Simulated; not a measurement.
ErH and its competing phases

Method: DFT PBE, scalar-relativistic, plane waves, PAW, and for the lanthanide a 4f-in-core norm-conserving potential. All cells share a 770 eV cutoff and Γ-centred k meshes spaced at most about 0.3 Å⁻¹ (about 0.25 or finer for metals, 2π included). No spin polarisation.

Energies over the elements count from the elements' standard structures at the same level (H₂ as a molecule), with no fitted energy shifts.

These are static total energies at zero pressure. With hydrogen, zero-point motion can shift formation energies by some tens of meV/atom.

The competitors are the elements and 2 reference phases of this chemical system (from databases or known types: ErH2, ErH3), relaxed at the same level; other known phases may be missing.

The candidate was reached from: TePt type (P6_3/mmc).

Space group P6_3/mmc (No. 194). a = 3.595 Å, b = 3.595 Å, c = 5.350 Å, α = 90.00°, β = 90.00°, γ = 120.00°
```csv
atom,site,symmetry,x,y,z
Er,2c,-6m2,0.3333,0.6667,0.2500
H,2a,-3m.,0.0000,0.0000,0.0000
```

Question: Into what would it decompose?

Answer: Its formation energy is -0.349 eV/atom. The lowest competing mixture at this composition is this:

| phase | space group | source | share of atoms | ΔE_f (eV/atom) |
| --- | --- | --- | --- | --- |
| Er | - | element | 0.2500 | 0.000 |
| ErH2 | Fm-3m (No. 225) | COD | 0.7500 | -0.688 |

The mixture lies at -0.516 eV/atom, and the candidate lies 167 meV/atom above it (168 meV/atom from unrounded values). The guess has relaxed into a known cell: it matches a Materials Project cell. It is metastable at best. Whether it is a true minimum wasn't tested by phonons. It has the anti-nickel arsenide type.

The lanthanide is trivalent by construction, without f bands, f moments or other valences. The reference runs of the other elements, and any phases without the lanthanide, used 420 eV, which shifts energies against them by under 10 meV/atom. The lanthanide's reference is the lowest of its hcp, dhcp and fcc cells.
